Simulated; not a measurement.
Space group Fd-3m, origin choice 1 (No. 227); a = 8.6184 Å, b = 8.6184 Å, c = 8.6184 Å, α = 90.00°, β = 90.00°, γ = 90.00°

```csv
atom,site,symmetry,x,y,z
Ca,8a,-43m,0.0000,0.0000,0.0000
```

Q: Decompose the zone-centre vibrations into irreducible representations and say which are IR or Raman active.

A: Point group m-3m, 2 atoms in the primitive cell, 6 modes. Γ = T2g + T1u. Acoustic: T1u. IR active: none. Raman active: T2g. Silent: none. (Labels as in phonopy's character tables, standard setting.)

Relaxed structure: PBE, not spin-polarised, no dispersion term. These elements were put into this structure type; it need not be a real phase. Analysis: spglib and pymatgen, 0.01 Å.
